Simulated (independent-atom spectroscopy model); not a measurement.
MgTi₂Si₄O₁₂: X-ray fluorescence

Material: MgTi₂Si₄O₁₂, density 3.212 g/cm³ (from a DFT-relaxed cell). Calculated with the Sherman equation for a thick sample under monochromatic light: primary fluorescence only, ideal detector. Only a fixed set of main lines is modelled (Kα, Kβ; from Sc Lℓ, Lη, Lα, Lβ1-4,6,15, Lγ1-3; from Gd Mα and Mβ, which are rough), and Siegbahn partners within 80 eV are merged at their weighted mean. Lines under 1 keV or 0.3 % are left out.

Conditions: 22.163 keV photons, incidence 45°, take-off 45° from the surface.

```tsv
energy (keV)	assignment	relative intensity	depth (μm)
1.740	Si Kα1,2	1.2	2.1
4.509	Ti Kα1,2	100.0	14
4.932	Ti Kβ1,3	16.6	18
```

The depth is the 1/e sampling depth of each line in this geometry.

Q: How do the shares of the listed intensity compare with the atomic fractions?

A: Ti: 99.0 % of the intensity, 10.5 % of the atoms; Si: 1.0 % of the intensity, 21.1 % of the atoms. Excitation, fluorescence yield and absorption in the matrix differ from line to line. No peak is listed for Mg, O (not excited, outside the range or under the cut).
